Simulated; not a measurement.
NbMoO4:
```yaml
crystal:
  lattice:
    - [3.33249, -3.37591, 0.00000]
    - [3.33249, 3.37591, 0.00000]
    - [0.00000, 0.00000, 3.13714]
  atoms:
    - { symbol: Nb, position: [0.50000, 0.50000, 0.50000] }
    - { symbol: Mo, position: [0.00000, 0.00000, 0.00000] }
    - { symbol: O, position: [0.20193, 0.20193, 0.50000] }
    - { symbol: O, position: [0.79807, 0.79807, 0.50000] }
    - { symbol: O, position: [0.69268, 0.30732, 0.00000] }
    - { symbol: O, position: [0.30732, 0.69268, 0.00000] }
```

Relaxed with r²SCAN. The run started spin-polarised and ended ferromagnetic. Special points in fractions of this cell's reciprocal vectors: Γ (0.000, 0.000, 0.000); Y (-0.500, 0.500, 0.000); C0 (-0.494, 0.506, 0.000); Σ0 (0.494, 0.494, 0.000); Z (0.000, 0.000, 0.500); A0 (0.494, 0.494, 0.500); E0 (-0.494, 0.506, 0.500); T (-0.500, 0.500, 0.500); S (0.000, 0.500, 0.000); R (0.000, 0.500, 0.500).

**Question.** List the band energies nearest the Fermi level at these points for the unnamed program at the r²SCAN level (PAW).

**Answer.** In eV from the Fermi level; about four levels below and three above (degenerate sets whole), none deeper than 8.9 eV; points with the same levels are listed once.

```csv
k,below,above
Γ ↑,-1.76 -1.08 -0.87 -0.59,0.17 2.62 2.74
Y ↑,-3.99 -1.82 -1.04 -0.77,0.22 0.56 1.92
Z ↑,-4.23 -4.09 -0.42 -0.32,0.29 0.80 0.96
A0 ↑,-3.54 -0.94 -0.27 -0.16,0.42 0.92 1.28
S ↑,-3.82 -3.58 -1.09 -0.47,0.07 0.28 1.12
R ↑,-3.93 -1.43 -1.34 -0.30,0.89 1.57 1.66
Γ ↓,-3.81 -3.57 -3.52 -2.92,0.12 0.73 1.02
Y ↓,-4.14 -4.09 -3.87 0.00,0.78 0.90 1.91
Z ↓,-5.27 -5.17 -4.06 -4.00,1.47 1.57 2.06
A0 ↓,-4.25 -4.19 -3.58 -3.48,1.04 1.61 1.65
T ↓,-4.25 -4.19 -3.58 -3.48,1.05 1.61 1.65
S ↓,-4.68 -4.62 -3.73 -3.53,0.73 1.58 1.63
R ↓,-4.78 -4.68 -4.08 -3.87,0.33 0.58 1.60
```

Space group Cmmm. The first step of the workflow began from a Materials Project structure, measured or hypothetical; the Crystallography Open Database copy checked does not list it. With Nb and Mo taken as one species the cell has the higher symmetry P4_2/mnm, so it may be an ordered model of a mixed-site phase. Its standing as an ambient phase is unchecked. The cell was relaxed with r²SCAN under the symmetry of its start; whether a distortion lowers the energy is not shown. Both collinear starts, tried in this cell on a coarse mesh, ended in the same ferromagnetic state; it is not a proven ground state. Other orbital occupations within this spin state were not tried. No Hubbard U is applied. Scalar-relativistic: spin–orbit coupling is off unless named, which matters more the heavier the elements.

Potentials: the later of the program's two PAW sets.
